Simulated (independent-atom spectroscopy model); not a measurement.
## Tl₄V₅CdClO₁₅: electron backscattering and penetration

Material: Tl₄V₅CdClO₁₅, density 4.933 g/cm³ (from a DFT-relaxed cell). Monte Carlo simulation with 6000 electron tracks, free-atom Dirac elastic cross sections and the Joy-Luo stopping power; no straggling, secondaries or channelling.

Beam tilt 45° from the normal.

```
beam (keV)  backscatter coefficient  mean exit energy / beam energy  depth holding 99 % of tracks (nm)  median deposition depth (nm)  radius holding 90 % of exits (nm)
         3                     0.42                            0.73                                100                            26                                 55
        20                     0.47                            0.77                               1900                           510                               1000
        50                     0.50                            0.77                               8300                          2200                               4600
```

Run: 1.8 s of CPU time on 1 thread of Intel(R) Xeon(R) Processor @ 2.60GHz (shared host), peak memory 0.87 GiB.
